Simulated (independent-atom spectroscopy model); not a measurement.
X-ray fluorescence of Ti₄CN₃

Material: Ti₄CN₃, density 5.264 g/cm³ (from a DFT-relaxed cell). Simulated primary fluorescence of a thick homogeneous sample (Sherman equation, xraylib cascade cross sections); no secondary enhancement or detector response. Only a fixed set of main lines is modelled (Kα, Kβ; from Sc Lℓ, Lη, Lα, Lβ1-4,6,15, Lγ1-3; from Gd Mα and Mβ, which are rough), and Siegbahn partners within 80 eV are merged at their weighted mean. Lines under 1 keV or 0.3 % are left out.

Conditions: 8.048 keV photons, incidence 30°, take-off 60° from the surface.

| energy (keV) | assignment | relative intensity | depth (μm) |
| --- | --- | --- | --- |
| 4.509 | Ti Kα1,2 | 100.0 | 4.5 |
| 4.932 | Ti Kβ1,3 | 13.8 | 4.8 |

The depth is the 1/e sampling depth of each line in this geometry.

No peak is listed for C, N: its lines are not excited, lie outside the range or fall under the cut.
